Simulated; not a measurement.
Relaxed hypothetical SnSe₂ (rutile):

```
SnSe2
1.0
    6.41505     0.00000     0.00000
    0.00000     6.41505     0.00000
    0.00000     0.00000     3.99454
Sn Se
2 4
Direct
  0.00000   0.00000   0.00000
  0.50000   0.50000   0.50000
  0.30527   0.30527   0.00000
  0.80527   0.19473   0.50000
  0.19473   0.80527   0.50000
  0.69473   0.69473   0.00000
```

Scan: atom 4 (Se, nearest neighbour Sn at 2.666 Å; its periodic images, 4.0 Å or more away, move with it) is displaced along Cartesian [111], direction (0.577, 0.577, 0.577) in Cartesian axes, by s. The other atoms stay.

All values below come from PBEsol (plane waves to 420 eV, PAW, scalar-relativistic). k mesh 6×6×9 (Γ-centred), Fermi-Dirac smearing 0.05 eV. The energy includes the smearing's −TS. With partly filled bands, energies and forces of such displacements shift with the k mesh and the smearing. At this level the bands of SnSe2 touch or barely overlap. SnSe2 was placed on the rutile prototype; in this space group it isn't among the measured cells at hand, so it is a hypothetical phase, unless it forms under other conditions; the measured ambient cells at hand have space group No. 164. SnSe2 was relaxed with its symmetry unable to fall. ΔE is measured from the undisplaced structure. The last digit holds for this mesh only.

```json
[
 {"s (Å)": "-0.800", "ΔE (meV/cell)": "416.8"},
 {"s (Å)": "-0.640", "ΔE (meV/cell)": "276.9"},
 {"s (Å)": "-0.480", "ΔE (meV/cell)": "158.9"},
 {"s (Å)": "-0.320", "ΔE (meV/cell)": "71.1"},
 {"s (Å)": "-0.160", "ΔE (meV/cell)": "17.7"},
 {"s (Å)": "0.000", "ΔE (meV/cell)": "0.0"},
 {"s (Å)": "0.160", "ΔE (meV/cell)": "17.7"},
 {"s (Å)": "0.320", "ΔE (meV/cell)": "71.1"},
 {"s (Å)": "0.480", "ΔE (meV/cell)": "158.9"},
 {"s (Å)": "0.640", "ΔE (meV/cell)": "276.9"},
 {"s (Å)": "0.800", "ΔE (meV/cell)": "416.8"}
]
```

What force constant k = d²E/ds² at s = 0 does the table give?

1.4 eV/Å². It is the second difference of the nearest points, corrected with the next pair.

With k = 1.39 eV/Å² from the forces, is the well harmonic out to s = 0.800 Å?

½ks² = 444 meV/cell against the computed 417 meV/cell, so the well is softer than harmonic there.

(A displaced cell: forces are minus the slopes of the energy, force constants its curvatures, and phonons follow from these.)
